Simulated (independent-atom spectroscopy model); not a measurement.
Calculated for a thin film: kinematic factor at the mean atomic weight, Rutherford cross section in the laboratory frame with L'Ecuyer screening, area = atoms × cross section. Energy loss, isotope splitting and nuclear resonances are left out, resolution is ideal, and atoms about as light as the ion give no peak. Conditions: 2 MeV ⁴He ions, scattering angle 165°.

Question: Every element of the compound shows at least one peak. Which elements are present, and in what ratio?

```tsv
energy (keV)	relative intensity
732	13.6
1531	43.3
1688	100.0
```

In this model the signal per atom, relative to the largest, is 0.0339 for the peak at 732, 0.433 for the peak at 1531, 1.00 for the peak at 1688.

Answer: NbCoO₄. Assignments: 732 O, 1531 Co, 1688 Nb. Intensity over signal per atom gives O 13.6/0.0339 ≈ 400, Co 43.3/0.433 ≈ 100, Nb 100.0/1.00 ≈ 100, in the ratio 4 : 1 : 1.
